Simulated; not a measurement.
An input:

Input:
```yaml
crystal:
  lattice:
    - [-1.9511139383, 1.9511139383, 5.4322865352]
    - [1.9511139383, -1.9511139383, 5.4322865352]
    - [1.9511139383, 1.9511139383, -5.4322865352]
  atoms:
    - { symbol: Sr, position: [0.0, 0.0, 0.0] }
    - { symbol: Co, position: [0.75, 0.25, 0.5] }
    - { symbol: Co, position: [0.25, 0.75, 0.5] }
    - { symbol: Si, position: [0.6486268337, 0.6486268337, 0.0] }
    - { symbol: Si, position: [0.3513731663, 0.3513731663, 0.0] }
kpoints:
  mp_grid: { grid: [15, 15, 15] }
hamiltonian:
  xc: r2scan
  pseudopotentials: { kind: paw }
scf:
  occupations: { method: gaussian, width: 0.05 }
relax:
  f_tol: 0.01
  max_steps: 60
  cell: { stress_tol: 0.015 }
output: { eigenvalues: true }
```

Question: How many symmetry operations and irreducible k-points will the run report?

Answer: 16 operations, 288 of 3375 k-points.

Question: With a cutoff of 500 eV, how many plane waves at Γ?

Answer: 2067.

It took about 2.7 core-minutes (a rough figure) on shared server cores.

Space group I4/mmm. The first step of the workflow began from a Materials Project structure, measured or hypothetical; the Crystallography Open Database copy checked does not list it. Whether it is the stable phase at ambient conditions was not checked. Symmetry was held in the r²SCAN relaxation; whether a distortion lowers the energy is not shown. No spin polarisation was allowed.

Potentials: the later of the program's two PAW sets.

The program is a plane-wave DFT code.
